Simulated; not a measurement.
An input:

Input:
```yaml
crystal:
  lattice:
    - [4.1967902455, 0.0, 0.0]
    - [-2.0983951227, 3.6345269669, 0.0]
    - [0.0, 0.0, 6.8759965186]
  atoms:
    - { symbol: Sr, position: [0.3333333333, 0.6666666667, 0.25] }
    - { symbol: Sr, position: [0.6666666667, 0.3333333333, 0.75] }
kpoints:
  mp_grid: { grid: [11, 11, 6] }
basis: { xc_grid: 2 }
hamiltonian:
  xc: pbesol
  pseudopotentials: { kind: paw }
scf:
  occupations: { method: gaussian, width: 0.1 }
relax:
  f_tol: 0.01
  max_steps: 60
  cell: { stress_tol: 0.004 }
output: { eigenvalues: true }
```

Question: How many symmetry operations and irreducible k-points will the run report?

Answer: 24 operations, 64 of 726 k-points.

Question: With a cutoff of 420 eV, how many plane waves at Γ?

Answer: 2021.

It took very roughly 15 core-seconds on shared server cores.

Space group P6_3/mmc (hcp (Mg type)). The first step of the workflow began from a Materials Project structure, measured or hypothetical; the Crystallography Open Database files this formula in space group No. 194, but the cells were not matched. It is not the phase usual at ambient conditions (space group No. 225). Symmetry was held in the PBEsol relaxation; its stability against distortions is not shown here.

Potentials: the later of the program's two PAW sets.

The program is a plane-wave DFT code.
